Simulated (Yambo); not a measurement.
Yambo run on SiO2 (space group C222_1, No. 20). The wavefunctions are PBEsol (Quantum ESPRESSO, PseudoDojo norm-conserving, 84 Ry, no spin-orbit coupling) ones on a 2×2×1 mesh (32 occupied bands); a = 5.1769 Å, b = 5.1769 Å, c = 8.1873 Å, α = 90.00°, β = 90.00°, γ = 122.18°.

Yambo input:

```
rim_cut
HF_and_locXC
RandQpts= 1000000
RandGvec= 1 Ry
EXXRLvcs= 84 Ry
VXCRLvcs= 336 Ry
% QPkrange
 1 | 1 | 32 | 33 |
 2 | 2 | 32 | 33 |
 3 | 3 | 32 | 33 |
%
```

k points by index: 1 = Γ, 2 = (0, -0.5, 0), 3 = (-0.5, -0.5, 0).

Resulting energies as the program prints them:

```
#    K-point    Band    Eo [eV]    Ehf [eV]    Vxc [eV]    Vnlxc [eV]
#
    1    32    0.000000    -5.855437    -20.01879    -25.87422
    1    33    5.615827    9.596934    -8.937124    -4.956016
    2    32    -0.054425    -5.911622    -19.99017    -25.84737
    2    33    7.933467    12.83178    -11.39164    -6.493326
    3    32    -0.351822    -6.297727    -19.70161    -25.64751
    3    33    7.829848    12.82814    -11.77257    -6.774276
```
Exchange alone, without screening.

Geometry of the Materials Project entry, not relaxed at this level.

This is not the ordinary phase of the substance.
